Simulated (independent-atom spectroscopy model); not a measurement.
X-ray reflectivity of TiO₂ / CeO₂ / SiO₂

Calculated: specular X-ray reflectivity by Parratt recursion with Névot-Croce roughness and Henke factors; no beam divergence or background; θ is the grazing angle of incidence, not 2θ. Photon energy 8047.8 eV; layers from the top.

```tsv
layer	density (g/cm³)	thickness (nm)	roughness of its top (nm)
TiO₂	4.05	2.58	0.84
CeO₂	6.42	13.9	0.49
SiO₂	2.2	substrate	0.74
```

(θ (°), log₁₀ R): (0.100, -0.02), (0.150, -0.04), (0.200, -0.06), (0.250, -0.11), (0.300, -0.20), (0.350, -0.45), (0.400, -1.10), (0.450, -1.96), (0.500, -1.66), (0.550, -1.79), (0.600, -2.33), (0.650, -3.74), (0.700, -3.05), (0.750, -2.80), (0.800, -3.00), (0.850, -3.63), (0.900, -4.42), (0.950, -3.84), (1.000, -3.79), (1.050, -4.19), (1.100, -4.91), (1.150, -4.35), (1.200, -4.09), (1.250, -4.20), (1.300, -4.70), (1.350, -6.17), (1.400, -4.85), (1.450, -4.50), (1.500, -4.51), (1.550, -4.79), (1.600, -5.40), (1.650, -5.62), (1.700, -5.16), (1.750, -5.03), (1.800, -5.15), (1.850, -5.49), (1.900, -6.05), (1.950, -6.13), (2.000, -5.84), (2.050, -5.78), (2.100, -5.91), (2.150, -6.24), (2.200, -6.74), (2.250, -6.94), (2.300, -6.70), (2.350, -6.60), (2.400, -6.66), (2.450, -6.88), (2.500, -7.22), (2.550, -7.50), (2.600, -7.42), (2.650, -7.29), (2.700, -7.29), (2.750, -7.40), (2.800, -7.61), (2.850, -7.82), (2.900, -7.88), (2.950, -7.85), (3.000, -7.85), (3.050, -7.94)

The reflectivity stays below one half from 0.35° on. Away from its ends the grid shows 10 minima deeper than 0.02 in log₁₀ R, and log₁₀ R is -7.9 at 3.05°.
